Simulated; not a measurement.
# Rb2Ba8LiSb6O2, one structure, two calculations

Cell: a computed structure from the Materials Project (it need not be an observed phase), taken as it stands.

Space group Fmm2 (No. 42); a = 12.8107, b = 17.0136, c = 13.1686 Å.

```
site  Wyckoff  site symmetry       x       y       z
  Rb       8d            .m.  0.2450  0.5000  0.7444
 Ba3      16e              1  0.6546  0.3519  0.5039
 Ba6       8c            m..  0.5000  0.8257  0.3463
 Ba8       8c            m..  0.5000  0.8481  0.6515
  Li       4a            mm2  0.5000  0.5000  0.8215
Sb12       8d            .m.  0.8859  0.5000  0.4919
Sb13       4a            mm2  0.5000  0.5000  0.3699
Sb15       4a            mm2  0.5000  0.5000  0.6233
Sb16       8b            ..2  0.2500  0.2500  0.2494
   O       8c            m..  0.5000  0.7450  0.5050
```

One atom of each set is listed; the run and its k-mesh use a cell of 19 atoms with edges of 10.76, 9.19, 10.65 Å.

First run. Computed with an electronic-structure code: DFT, PBE, plane waves and PAW, scalar-relativistic, 420 eV cutoff, Γ-centred 4×4×4 k-points, Fermi–Dirac smearing 0.05 eV.

```json
{"site": "Rb", "V_zz (10²¹ V/m²)": "-4.36", "η": "0.92"}
{"site": "Ba3", "V_zz (10²¹ V/m²)": "-6.80", "η": "0.35"}
{"site": "Ba6", "V_zz (10²¹ V/m²)": "12.19", "η": "0.44"}
{"site": "Ba8", "V_zz (10²¹ V/m²)": "-10.68", "η": "0.49"}
{"site": "Li", "V_zz (10²¹ V/m²)": "0.40", "η": "0.33"}
{"site": "Sb12", "V_zz (10²¹ V/m²)": "43.9", "η": "0.15"}
{"site": "Sb13", "V_zz (10²¹ V/m²)": "31.8", "η": "0.27"}
{"site": "Sb15", "V_zz (10²¹ V/m²)": "23.6", "η": "0.38"}
{"site": "Sb16", "V_zz (10²¹ V/m²)": "-4.61", "η": "0.04"}
{"site": "O", "V_zz (10²¹ V/m²)": "-0.56", "η": "0.25"}
```

Second run. The same atoms and settings, except that the functional is r2SCAN and the cutoff is 500 eV.

**Question.** What does the second run give?

**Answer.** 

```csv
site,V_zz,η,change of V_zz
Rb,-4.77,0.93,-0.41
Ba3,-6.99,0.36,-0.19
Ba6,12.50,0.43,+0.31
Ba8,-11.00,0.49,-0.32
Li,0.41,0.40,+0.01
Sb12,45.6,0.16,+1.66
Sb13,32.1,0.29,+0.33
Sb15,23.8,0.39,+0.19
Sb16,-4.45,0.11,+0.16
O,-0.58,0.04,-0.02
```

The largest change of V_zz is on Sb12, from 43.9 to 45.6. In per cent, |V_zz| changes by +9 on Rb, +3 on Ba, -4 to +4 on Sb (all sites that start above 2). Where |V_zz| stays above 0.1, η moves most on O, from 0.25 to 0.04.

The run finds no gap above 0.1 eV (a metal, or nearly one), so the gradients can move by 10 % or more with the k-mesh. Without spin–orbit coupling (the program notes it for Ba, Rb and Sb) the gradients can shift by some per cent, and by up to a factor of two, as the program warns. With these PAW files V_zz is typically within 2 to 3 % of all-electron values, but misses above 10 % occur on Li, Sb.

Time and hardware: of two timed runs behind this (inputs of 19 atoms), the shorter took 3.3 min of wall time and the longer 6.4 min, on 2 threads of Arm Neoverse V1. Launch command: `dft run input.yaml --threads 2 --pin off --max-ram 5120MiB --backend cpu --events-out ev --progress --plain --runs-dir out`. The hosts were shared, so the times are rough. The program was a development build.
